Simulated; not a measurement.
## Which starts lead to the lowest Li2RuBr3 cell?

All numbers below come from DFT PBE, scalar-relativistic, plane waves, PAW. Each cell gets a short relaxation within its symmetry: 420 eV, a coarse mesh through Γ, smearing of 0.2 eV, at most 16 steps to 0.08 eV/Å and 0.8 GPa. Magnetic atoms start with parallel moments. Energies are free energies per atom, good to about 0.1 eV/atom between metallic cells, end volumes are rough, and groups of ends are read at 0.1 Å.

The candidates are structure types from databases with the species swapped and random cells on Wyckoff sites, with guessed sizes. Not shown: 6 further candidates, unfinished, in doubt or set aside.

```csv
#,made from,sites,V start (Å³/atom)
1,random sites (R-3m),Li 6c; Ru 3a; Br 9e,26.7
2,random sites (P-6m2),"Li 1d, 1e; Ru 1b; Br 2i, 1f",24.0
3,random sites (I4/mmm),"Li 4d; Ru 2a; Br 4c, 2b",27.0
4,random sites (Cmmm),"Li 2d, 2b; Ru 2c; Br 4i, 2a",23.5
5,La2Al3Ge cell (P-6m2),"Li 2i; Ru 1a; Br 1b, 1c, 1d",26.8
6,Hf2SiAs3 cell (P-4m2),"Li 2g; Ru 1b; Br 2g, 1a",19.9
7,HoCo3B2 cell (P6/mmm),Li 2c; Ru 1a; Br 3g,20.5
8,Eu2H3Cl cell (P-3m1),"Li 2d; Ru 1a; Br 2d, 1b",19.5
9,random sites (P-4m2),"Li 2g; Ru 1c; Br 2g, 1a",23.0
10,random sites (I4/mmm),"Li 4d; Ru 2b; Br 4c, 2a",28.5
11,random sites (P-6m2),Li 2h; Ru 1f; Br 3j,26.5
12,random sites (I4/mmm),"Li 4c; Ru 2a; Br 4e, 2b",25.5
13,random sites (C2/m),"Li 4f; Ru 2a; Br 4e, 2b",26.5
14,random sites (I4/mmm),"Li 4c; Ru 2b; Br 4d, 2a",28.1
15,random sites (Cmmm),"Li 4i; Ru 2a; Br 4e, 2b",24.6
16,Ti2CuSb3 cell (P-4m2),"Li 2g; Ru 1a; Br 2g, 1b",23.4
17,random sites (P4mm),"Li 1b, 1a; Ru 1a; Br 1b, 2c",24.4
18,random sites (P4/mmm),"Li 2f; Ru 1a; Br 2h, 1b",28.0
```

Question: Rank the ends, and say which starts fall together.

Answer: The lowest end has space group P-3m1 (No. 164) and 21.0 Å³/atom; only candidate 8 reaches it. The lowest start before relaxing, candidate 9, ends close behind. 2 other ends lie within 0.1 eV/atom of it, so the top isn't resolved yet.

```
 #  E start (eV/atom)  E end (eV/atom)  end group  V end (Å³/atom)       finished  same end as
 8               1.30             0.00      P-3m1             21.0            yes            -
 9               0.24             0.05      P-4m2             25.3            yes            -
 6               0.31             0.05      P-4m2             25.4            yes            -
16               0.32             0.05      P-4m2             24.3            yes            6
17               1.36             0.15       P4mm             24.5            yes            -
12               0.67             0.18     I4/mmm             32.0            yes            -
11               2.02             0.47      P-6m2             34.7            yes            -
 7               0.66             0.48     P6/mmm             23.9            yes            -
14               1.00             0.58     I4/mmm             23.6            yes            -
 2               1.96             0.58      P-6m2             32.5            yes            -
 4               2.04             0.59       Cmmm             30.8  stopped early            -
18               0.84             0.62     P4/mmm             25.5            yes            -
15               3.04             0.63       Cmmm             37.9  stopped early            -
 1               1.71             0.65       R-3m             26.0  stopped early            -
 5               0.93             0.76      P-6m2             23.5            yes            -
10               1.29             0.76     I4/mmm             32.9            yes            -
 3               0.80             0.76     I4/mmm             32.2            yes           10
13               2.80             0.89       C2/m             24.5  stopped early            -
```

Energies count from the lowest end; groups are read at 0.1 Å. Cells stopped early, at the step cap or the time limit, are upper bounds. Ends are matched loosely, so a merged end can be a slightly distorted copy, and ends listed apart can be strained forms of one structure.

No dispersion correction is applied, so the spacing and binding between layers, chains or molecules are poorly described (P-4m2 at 25.4 Å³/atom), and this can change margins and order among such cells. Other magnetic orders may lie lower. The runs shown took about 9.0 CPU minutes on AMD EPYC 9R45 (Zen 5), a shared host. Some structure types and database cells were kept out of the candidates from the start, so a known form may be missing.
